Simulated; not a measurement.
Data:

TaC:
```cif
data_C4Ta4
_chemical_formula_sum 'C4 Ta4'
_space_group_name_H-M_alt 'Fm-3m'
_space_group_IT_number 225
_space_group_name_Hall '-F 4 2 3'
_cell_length_a 4.46186
_cell_length_b 4.46186
_cell_length_c 4.46186
_cell_angle_alpha 90.000
_cell_angle_beta 90.000
_cell_angle_gamma 90.000
loop_
_atom_site_label
_atom_site_type_symbol
_atom_site_symmetry_multiplicity
_atom_site_Wyckoff_symbol
_atom_site_fract_x
_atom_site_fract_y
_atom_site_fract_z
_atom_site_occupancy
C1 C 4 a 0.00000 0.00000 0.00000 1
Ta1 Ta 4 b 0.50000 0.50000 0.50000 1
```
(The calculation used a cell of 2 atoms; values per cell refer to that cell.)

This is the r²SCAN-relaxed structure.

Problem. All from the unnamed program at the r²SCAN level (PAW), unless another level is named. Estimate the density of states at the Fermi level.

Solution. 0.30 states/eV per atom (mean over ±0.08 eV).

Problem. Give the formation energy from the elements (no fitted shifts).

Solution. -0.69 eV/atom.

Problem. Next, the gap with spin–orbit coupling?

Solution. none (metallic).

Symmetry was held in the r²SCAN relaxation; of distortions, only those at the zone centre were tested. The run is not spin-polarised. The references are the lowest solids computed at this level, not always the standard phases. Scalar-relativistic: spin–orbit coupling is off unless named, which matters more the heavier the elements.

Potentials: the later of the program's two PAW sets.
